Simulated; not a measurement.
The relaxed structure here is a generated cell of PtSe2: the first start was made by placing the elements on the sites of a structure type, and the end was not matched to a known phase here, so it may be hypothetical. Known forms of PtSe2 include space group No. 164.

The end point of a relaxation of PtSe2. Space group P1 (No. 1). These are PBEsol (plane waves to 420 eV, PAW, scalar-relativistic) values and carry that method's errors.

Space group P1 (No. 1); a = 4.7472 Å, b = 5.1295 Å, c = 11.2681 Å, α = 102.70°, β = 99.40°, γ = 95.52°

```json
[
 {"atom": "Se", "site": "1a", "symmetry": "1", "x": "0.7324", "y": "0.8768", "z": "0.6463"},
 {"atom": "Se", "site": "1a", "symmetry": "1", "x": "0.5747", "y": "0.7040", "z": "0.0919"},
 {"atom": "Se", "site": "1a", "symmetry": "1", "x": "0.2138", "y": "0.8837", "z": "0.8251"},
 {"atom": "Se", "site": "1a", "symmetry": "1", "x": "0.2823", "y": "0.5936", "z": "0.4518"},
 {"atom": "Se", "site": "1a", "symmetry": "1", "x": "0.6256", "y": "0.2856", "z": "0.9294"},
 {"atom": "Se", "site": "1a", "symmetry": "1", "x": "0.8893", "y": "0.2251", "z": "0.3222"},
 {"atom": "Se", "site": "1a", "symmetry": "1", "x": "0.4148", "y": "0.2244", "z": "0.5868"},
 {"atom": "Se", "site": "1a", "symmetry": "1", "x": "0.2465", "y": "0.1325", "z": "0.1790"},
 {"atom": "Pt", "site": "1a", "symmetry": "1", "x": "0.9184", "y": "0.9087", "z": "0.9829"},
 {"atom": "Pt", "site": "1a", "symmetry": "1", "x": "0.9488", "y": "0.9378", "z": "0.4602"},
 {"atom": "Pt", "site": "1a", "symmetry": "1", "x": "0.5880", "y": "0.5736", "z": "0.7827"},
 {"atom": "Pt", "site": "1a", "symmetry": "1", "x": "0.5474", "y": "0.5904", "z": "0.2878"}
]
```

- Volume per atom = 21.80 Å³
- Band gap = zero (metallic)
- Density of states at the Fermi level = about 0.44 states/eV/atom (0.05 eV Fermi–Dirac broadening, 10×10×5 k-mesh)
- Shortest distances = Pt–Se 2.37 Å; Se–Se 2.53 Å; Pt–Pt 2.67 Å
- k-mesh = 10×10×5

Band energies at high-symmetry points (eV from the Fermi level; labels of this space group; no spin-orbit coupling), from −5 eV up to 5.0 eV:

```
point                                                                                                                                                                                                                            energies
-----  ----------------------------------------------------------------------------------------------------------------------------------------------------------------------------------------------------------------------------------
Γ      -4.98 -4.91 -4.59 -4.41 -4.18 -4.15 -3.95 -3.60 -3.52 -3.31 -3.29 -2.97 -2.81 -2.67 -2.46 -2.38 -2.19 -2.16 -2.04 -1.76 -1.54 -1.53 -1.22 -1.03 -0.86 -0.67 -0.30 0.28 0.77 0.94 1.39 1.82 1.91 1.95 2.44 2.71 3.45 4.16 4.52 4.82
X                -4.73 -4.59 -4.30 -4.22 -4.13 -3.86 -3.73 -3.52 -3.44 -3.25 -2.97 -2.91 -2.68 -2.34 -2.27 -2.14 -2.07 -1.91 -1.66 -1.51 -1.33 -1.04 -0.87 -0.74 -0.56 -0.20 -0.17 0.26 0.90 1.12 1.29 1.77 1.86 2.54 3.23 3.79 4.63 4.85
Y               -4.94 -4.82 -4.66 -4.42 -4.24 -4.01 -3.86 -3.61 -3.50 -3.34 -3.19 -2.96 -2.81 -2.50 -2.45 -2.33 -2.24 -2.05 -1.75 -1.74 -1.55 -1.38 -1.27 -0.93 -0.73 -0.61 -0.43 -0.20 0.51 0.95 1.14 1.44 1.89 2.17 2.31 2.86 3.84 4.89
Z                      -4.90 -4.75 -4.47 -4.32 -4.15 -3.87 -3.63 -3.46 -3.35 -3.18 -2.90 -2.85 -2.62 -2.42 -2.35 -2.21 -2.18 -2.12 -1.97 -1.80 -1.37 -1.21 -0.93 -0.69 -0.52 -0.44 0.40 0.72 1.07 1.50 1.57 1.70 2.01 2.10 2.84 3.18 4.29
R                       -4.99 -4.89 -4.51 -4.40 -4.21 -3.91 -3.70 -3.43 -3.34 -3.12 -3.02 -2.90 -2.69 -2.65 -2.51 -2.38 -2.26 -2.10 -1.87 -1.80 -1.28 -0.86 -0.58 -0.40 -0.06 0.21 0.43 0.76 0.88 1.58 1.75 1.89 2.31 3.05 3.85 3.98 4.28
T          -4.85 -4.62 -4.55 -4.25 -4.18 -4.07 -3.86 -3.71 -3.54 -3.41 -3.25 -3.03 -2.76 -2.74 -2.40 -2.31 -2.22 -2.02 -1.85 -1.70 -1.61 -1.35 -1.11 -1.02 -0.84 -0.69 -0.31 -0.02 0.60 0.77 1.20 1.52 1.74 2.06 2.63 3.08 3.55 4.50 4.87
U                 -4.73 -4.62 -4.42 -4.29 -4.05 -3.83 -3.78 -3.55 -3.19 -3.12 -3.03 -2.93 -2.53 -2.45 -2.33 -2.20 -1.89 -1.87 -1.67 -1.53 -1.24 -1.13 -0.94 -0.81 -0.66 -0.34 0.00 0.54 0.65 0.88 1.48 1.56 2.00 2.45 3.14 4.28 4.73 4.89
V                       -4.98 -4.81 -4.61 -4.20 -4.15 -3.83 -3.76 -3.48 -3.37 -3.18 -2.98 -2.84 -2.66 -2.58 -2.43 -2.34 -2.14 -1.94 -1.78 -1.72 -1.16 -1.12 -0.94 -0.65 -0.19 0.16 0.27 0.70 1.13 1.27 1.63 2.23 2.61 2.93 3.99 4.21 4.44
```

The relaxed cell holds bonded Se–Se pairs (2.53 Å). No spin polarisation in the result.

It was reached from a disturbed copy of a Pn-3m (No. 224) cell (AFLOW prototype A2B_cP6_224_b_a (C3, as in Cu2O)), against which it lies -0.46 eV/atom.
